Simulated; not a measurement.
**Is this TiTl4 stable against decomposition?**

Theory: DFT PBE, scalar-relativistic, plane waves, PAW. All cells share a 420 eV cutoff and Γ-centred k meshes spaced at most about 0.3 Å⁻¹ (about 0.25 or finer for metals, 2π included). No spin polarisation.

The zero of energy is the elements' standard structures at the same level; no fitted shifts are applied.

Temperature and zero-point effects are left out. Spin–orbit coupling, which can matter for Tl, is left out.

The competitors are the elements and 1 reference phase of this chemical system (from databases or known types: Ti3Tl), relaxed at the same level; other known phases may be missing.

The candidate was reached from: NiHg4 type (Im-3m).

```
Ti Tl
1.0
    -3.34767    3.34767    3.34767
     3.34767   -3.34767    3.34767
     3.34767    3.34767   -3.34767
Ti Tl
1 4
Cartesian
  0.0000 0.0000 0.0000
  1.6738 1.6738 -1.6738
  -1.6738 1.6738 1.6738
  1.6738 1.6738 1.6738
  1.6738 -1.6738 1.6738
```

Question: Into what would it decompose?

Answer: Its formation energy is 0.166 eV/atom. The lowest competing mixture at this composition is this:

| phase | space group | source | share of atoms | ΔE_f (eV/atom) |
| --- | --- | --- | --- | --- |
| Ti | - | element | 0.2000 | -0.0055 |
| Tl | - | element | 0.8000 | -0.0014 |

The lowest database cells of Ti (-0.0055) and Tl (-0.0014) lie slightly below the reference, hence the non-zero entries.

The mixture lies at -0.002 eV/atom, and the candidate lies 168 meV/atom above it (169 meV/atom from unrounded values). The candidate matches no cell in the subsets of the Crystallography Open Database and the Materials Project at hand. It is metastable at best. Whether it is a true minimum wasn't tested by phonons.
